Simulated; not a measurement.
A decomposition energy, worked out: Ta2AlN3

The calculation used DFT PBE, scalar-relativistic, plane waves, PAW. Settings: cutoff 420 eV, Γ-centred meshes spaced at most about 0.3 Å⁻¹, and about 0.25 Å⁻¹ or finer for metals (2π included), Gaussian smearing. No spin polarisation.

Formation energies are uncorrected and refer to the elements' standard structures at the same level (N₂ as a molecule).

All energies are static (0 K, no zero-point motion). Spin–orbit coupling, which can matter for Ta, is left out.

A trial structure of Ta2AlN3 (reached from: Ta/Al ordered on a cell of TaN; relaxed: space group P-6 (No. 174), a = 5.170 Å, c = 2.851 Å) has a formation energy of -0.841 eV/atom. At its composition the lowest mixture among the elements and 11 reference phases computed alike (others may be missing) consists of these:

| phase | source | ΔE_f (eV/atom) |
| --- | --- | --- |
| AlN (P6_3mc) | COD | -1.368 |
| TaN (P-62m) | Materials Project | -1.164 |

Task: Write the balanced decomposition and find its energy per atom, per formula unit and per mole of formula units.

Result: Balancing Ta, Al and N gives Ta2AlN3 → AlN + 2 TaN. The left side holds 6 atoms, and the products take 2/6 (AlN) and 4/6 (TaN) of them. The mixture therefore lies at 2/6 × (-1.368) + 4/6 × (-1.164) = -1.232 eV/atom. The reaction energy is -1.232 − (-0.841) = -0.391 eV/atom. Times 6 atoms that is -2.346 eV per Ta2AlN3, and times 96.485 it is -226 kJ per mole of Ta2AlN3. Decomposition is downhill, so the trial structure is unstable against this mixture.
